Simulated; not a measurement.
W$_{3}$N in space group Fm-3m (No. 225; N on 4a, W on 4b, W on 8c), a = b = c = 6.0690 Å, α = β = γ = 90.00°; the cell used has 4 atoms.

Relaxed with PBEsol.

### Question
Decompose the optical modes at the zone centre into irreducible representations, and say which are infrared and Raman allowed.

### Answer
Point group m-3m: Γ_opt = 2T1u + T2g. Infrared: T1u. Raman: T2g.

### Question
Assign frequencies (DFPT, DFT-PBEsol with PAW potentials).

### Answer
T1u 431i, T2g 110, T1u 150 cm⁻¹.

The cell is a constructed one: a structure type filled with these elements; neither database checked (COD, Materials Project) lists it. Whether it is the stable phase at ambient conditions was not checked. Symmetry was held in the PBEsol relaxation. At this level the phase is dynamically unstable (imaginary phonons). The run is not spin-polarised. With an odd number of electrons in the cell and no spin polarisation, the count alone makes it a metal. As this level gives no gap, phonon frequencies hold no LO–TO term and depend on the k-mesh and smearing (Fermi–Dirac, 0.1 eV here). Spin–orbit coupling is left out wherever it is not named.

Potentials: the earlier of the program's two PAW sets. The files were generated under PBE; for other functionals the program regenerates the frozen cores, and for LDA and PBEsol the local potential too.
